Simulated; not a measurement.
A starting guess for AlP:

```yaml
crystal:
  lattice:
    - [3.66148, 0.00000, 0.00000]
    - [-1.83074, 3.17094, 0.00000]
    - [0.00000, 0.00000, 5.10321]
  atoms:
    - { symbol: Al, position: [0.00000, 0.00000, 0.00000] }
    - { symbol: Al, position: [0.00000, 0.00000, 0.50000] }
    - { symbol: P, position: [0.33333, 0.66667, 0.25000] }
    - { symbol: P, position: [0.66667, 0.33333, 0.75000] }
```

Question: What pressure does the unnamed program at the PBEsol level (PAW) find here?

Answer: 9.6 GPa.

Question: Cell and atoms are relaxed under the start's symmetry. What changes?

Answer: The volume grows by 7.3 % and the energy changes by -138 meV/atom; space group P6_3/mmc. Structure at the end of this first relaxation, on a coarse k-mesh:
```yaml
crystal:
  lattice:
    - [3.56443, 0.00000, 0.00000]
    - [-1.78222, 3.08689, 0.00000]
    - [0.00000, 0.00000, 5.77646]
  atoms:
    - { symbol: Al, position: [0.00000, 0.00000, 0.00000] }
    - { symbol: Al, position: [0.00000, 0.00000, 0.50000] }
    - { symbol: P, position: [0.33333, 0.66667, 0.25000] }
    - { symbol: P, position: [0.66667, 0.33333, 0.75000] }
```

The start of the workflow was typed in or built on a structure type; neither database checked (COD, Materials Project) lists it. It is not the phase usual at ambient conditions (space group No. 216). Symmetry was held in the PBEsol relaxation; its stability against distortions is not shown here.

Potentials: the earlier of the program's two PAW sets. The files were generated under PBE; for other functionals the program regenerates the frozen cores, and for LDA and PBEsol the local potential too.
